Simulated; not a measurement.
Stackings of close-packed layers of CsCl (capitals for Cs, lower case for the other element), each relaxed to a stress under 0.05 GPa; energies count from the stacking AcBaCb (Fm-3m). The usual form of this compound is the CsCl type, which is no such stacking.

Level of theory: DFT PBE, scalar-relativistic, plane waves, PAW.

Cutoff 420 eV; k points 6×6×3 on the computed 4-atom cell (Γ-centred); Gaussian smearing, width 0.02 eV; no spin polarisation.

Start (AcBc):

```yaml
crystal:
  lattice:
    - [5.00311, 0.00000, 0.00000]
    - [-2.50155, 4.33282, 0.00000]
    - [0.00000, 0.00000, 8.17004]
  atoms:
    - { symbol: Cs, position: [0.00000, 0.00000, 0.00000] }
    - { symbol: Cl, position: [0.66667, 0.33333, 0.25000] }
    - { symbol: Cs, position: [0.33333, 0.66667, 0.50000] }
    - { symbol: Cl, position: [0.66667, 0.33333, 0.75000] }
```

**Question.** Give the relaxed structure and its energy.

**Answer.** The free energy falls by 6 meV/atom.

```
excess energy (meV/atom)   : 20.2
spacing of like layers (Å) : 4.266
a (Å)                      : 4.870
gap on the mesh (eV)       : 4.52
```

Relaxed structure:
```
CELL_PARAMETERS angstrom
4.87006 0.00000 0.00000
-2.43503 4.21760 0.00000
0.00000 0.00000 8.53230
ATOMIC_POSITIONS crystal
Cs 0.00000 0.00000 0.00000
Cl 0.66667 0.33333 0.25000
Cs 0.33333 0.66667 0.50000
Cl 0.66667 0.33333 0.75000
```

Spin-orbit coupling is left out, which matters for the bands of heavy elements. An odd mesh misses points on the zone edge, so a gap read on it can be too wide.

It took 14 s on 1 thread of Arm Neoverse V2, on a shared host, peak memory 0.41 GiB.

The reference crystal is the rock-salt form of CsCl, which isn't its usual structure.